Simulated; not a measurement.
**Na3Sr3AlP4 — electrostatic potentials at the P nuclei**

Cell: a Materials Project structure (computed, not necessarily an observed phase).

Space group P6_3mc (No. 186); a = 9.4370, c = 7.3984 Å, γ = 120.00°.

| site | Wyckoff | site symmetry | x | y | z |
| --- | --- | --- | --- | --- | --- |
| Na | 6c | .m. | 0.8641 | 0.1359 | 0.6705 |
| Sr | 6c | .m. | 0.5241 | 0.4759 | 0.9989 |
| Al | 2b | 3m. | 0.6667 | 0.3333 | 0.3740 |
| P15 | 2b | 3m. | 0.3333 | 0.6667 | 0.2100 |
| P16 | 6c | .m. | 0.8082 | 0.1918 | 0.2790 |

One atom of each set is listed.

Computed with an electronic-structure code: DFT, r2SCAN, plane waves and PAW, scalar-relativistic, 500 eV cutoff, Γ-centred 4×4×4 k-points, Fermi–Dirac smearing 0.02 eV.

The potential at a nucleus is that of all electrons and the other nuclei. A higher potential binds the core electrons more strongly, so differences between sites of one element are the initial-state part of core-level shifts.

Problem. Rank the P sites by the potential at the nucleus, lowest first, and give each against the lowest.
A. P15: 1 Al at 2.49 Å; also 3 Sr at 3.16 Å, 3 Na at 3.24 Å
B. P16: 1 Al at 2.42 Å; also 3 Na at 2.91–3.04 Å, 4 Sr at 3.11–3.24 Å

Solution. B (0.00 V), A (0.20 V).

Cost: the run behind this (22 atoms in its input) took 80 s of wall time on one thread of Intel Xeon Platinum 8488C (Sapphire Rapids). The command was `dft run input.yaml --threads 1 --pin off --max-ram 2560MiB --backend cpu --events-out ev --progress --plain --runs-dir out`. The host was shared with other jobs. The program was a development build.
